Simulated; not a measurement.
A starting guess for ZrAg:

```xyz
2
Lattice="0.0000 2.7198 2.7198 2.7198 0.0000 2.7198 2.7198 2.7198 0.0000" Properties=species:S:1:pos:R:3 pbc="T T T"
Ag     0.0000     0.0000     0.0000
Zr     2.7198     2.7198     2.7198
```

Q: What pressure does the unnamed program at the PBE level (PAW) find here?

A: 14.8 GPa.

Q: Cell and atoms are relaxed under the start's symmetry. What changes?

A: The volume grows by 13.1 % and the energy changes by -109 meV/atom; space group Fm-3m. Structure at the end of this first relaxation, on an 11×11×11 k-mesh:
```xyz
2
Lattice="0.0000 2.8339 2.8339 2.8339 0.0000 2.8339 2.8339 2.8339 0.0000" Properties=species:S:1:pos:R:3 pbc="T T T"
Ag     0.0000     0.0000     0.0000
Zr     2.8339     2.8339     2.8339
```

The start of the workflow was typed in or built on a structure type; neither database checked (COD, Materials Project) lists it. COD files the formula under space group No. 129. Its standing as an ambient phase is unchecked. Symmetry was held in the PBE relaxation; whether a distortion lowers the energy is not shown. The run is not spin-polarised.

Potentials: the later of the program's two PAW sets.
